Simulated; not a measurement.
An input:

Input:
```yaml
crystal:
  lattice:
    - [0.0, 2.1649144321, 2.1649144321]
    - [2.1649144321, 0.0, 2.1649144321]
    - [2.1649144321, 2.1649144321, 0.0]
  atoms:
    - { symbol: O, position: [0.0, 0.0, 0.0] }
    - { symbol: Zn, position: [0.5, 0.5, 0.5] }
kpoints:
  mp_grid: { grid: [8, 8, 8] }
hamiltonian:
  xc: hse06
  pseudopotentials: { kind: paw }
scf:
  n_extra_bands: 6
  occupations: { method: fixed }
output:
  eigenvalues: true
  eigenstates:
    e_range: [-9.0, 9.1]
    kpoints:
      - [0.0, 0.0, 0.5]  # VBM
      - [0.0, 0.0, 0.0]  # CBM
      - [0.0, 0.0, 0.0]  # GAMMA
      - [0.5, 0.0, 0.5]  # X
      - [0.5, 0.5, 0.5]  # L
      - [0.5, 0.25, 0.75]  # W
      - [0.375, 0.375, 0.75]  # K
      - [0.625, 0.25, 0.625]  # U
```

Task: How many symmetry operations and irreducible k-points will the run report?

Result: 48 operations, 29 of 512 k-points.

Task: With a cutoff of 420 eV, how many plane waves at Γ?

Result: 411.

It took roughly 50 core-seconds on shared server cores.

The points marked VBM and CBM come from a semilocal run.

Space group Fm-3m (rock salt). This is a known high-pressure phase of the composition, computed here at zero pressure and temperature. The PBE relaxation kept the symmetry of its start; phonons on a q-mesh show no instability. The volume moved by 21 % from the start of the relaxation.

Potentials: the later of the program's two PAW sets.

The program is a plane-wave DFT code.
